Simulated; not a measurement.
Polymorphs of NaCl, each relaxed with DFT-LDA with PAW potentials:

A: rock salt (Fm-3m)
a = b = c = 5.464 Å, α = β = γ = 90.00°

```csv
atom,site,symmetry,x,y,z
Na,4a,m-3m,0.0000,0.0000,0.0000
Cl,4b,m-3m,0.5000,0.5000,0.5000
```

B: CsCl type (Pm-3m)
a = 3.3689 Å, b = 3.3689 Å, c = 3.3689 Å, α = 90.00°, β = 90.00°, γ = 90.00°

```tsv
atom	site	symmetry	x	y	z
Na	1a	m-3m	0.0000	0.0000	0.0000
Cl	1b	m-3m	0.5000	0.5000	0.5000
```

Order them by energy per atom at 0 K (lowest first) at the level LDA.

A (+0 meV/atom), B (+134 meV/atom)

Give each one's gap.

A 5.08 eV; B 4.01 eV.

Not the usual ambient phase: B. Unstable at this level: B. All cells were relaxed under the symmetry of their starts (and spin orders); stability against distortions was not tested throughout.

Energies hold the estimated change up to a 700 eV cutoff; steps of a few meV lie near the error of the meshes.

Potentials: the earlier of the program's two PAW sets. The files were generated under PBE; for other functionals the program regenerates the frozen cores, and for LDA and PBEsol the local potential too.
